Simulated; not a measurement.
S vacancy in MoS$_{2}$

All numbers below come from DFT LDA, scalar-relativistic, plane waves, PAW. Run with 420 eV cutoff, 2×2×2 k-mesh, Gaussian smearing of 0.01 eV, collinear spin in charge -1 alone.

Host crystal, relaxed:

```yaml
crystal:
  lattice:
    - [3.12220, 0.00000, 0.00000]
    - [-1.56110, 2.70390, 0.00000]
    - [0.00000, 0.00000, 12.07944]
  atoms:
    - { symbol: Mo, position: [0.66667, 0.33333, 0.25000] }
    - { symbol: Mo, position: [0.33333, 0.66667, 0.75000] }
    - { symbol: S, position: [0.66667, 0.33333, 0.62134] }
    - { symbol: S, position: [0.33333, 0.66667, 0.37866] }
    - { symbol: S, position: [0.66667, 0.33333, 0.87866] }
    - { symbol: S, position: [0.33333, 0.66667, 0.12134] }
```

Supercell of 42 atoms, rows in host cell vectors: 1 -2 0; 2 3 0; 0 0 1. Atoms relax at the host's cell from a start displaced at random by 0.06 Å near the defect, so other minima may exist. The cell is small, so energies carry finite-size errors of tenths of an eV. The host's Kohn–Sham gap is 0.71 eV. Charged cells are corrected for image charges with the computed static dielectric tensor (mean 12.9) and aligned with the host's potential at far atoms (alignment terms reach 0.33 eV; the program doubts the alignment in some charges, where it is up to 0.33 eV). No band-filling term is added, and the Fermi level counts from the host's valence band top.

Defect: S vacancy set at (0.667, 0.333, 0.621) of the host cell. Before relaxation its nearest neighbours are 3 Mo at 2.38 Å.

```tsv
charge	over the neutral state (eV)	moment (μB)	largest move (Å)	atoms near the site
0	0.00	0.00	0.07	3 Mo at 2.36 Å
-1	0.73	0.50	0.07	1 Mo at 2.36 Å, 1 Mo at 2.37 Å, 1 Mo at 2.38 Å
```

Among the charges computed the stable one is 0 at the valence band top and stays so across the gap. In charge -1 the extra carrier would gain by moving to a band edge of the host, so it isn't bound in the gap. In charge -1 the cell has partly filled bands: a level of the defect may be part filled, the carrier may sit in the host's bands, or levels may cross between the k points, so transitions that involve it are doubtful. Without the alignment that the program doubts, the level (0/-1) would lie at 0.40 eV, inside the gap, so these runs don't decide whether the defect changes charge there. Fractional moments come from partly filled bands of the small cell.

Cost: 3 runs of about 30 core-minutes in all, on Intel Xeon Processor @ 2.70GHz (shared hosts).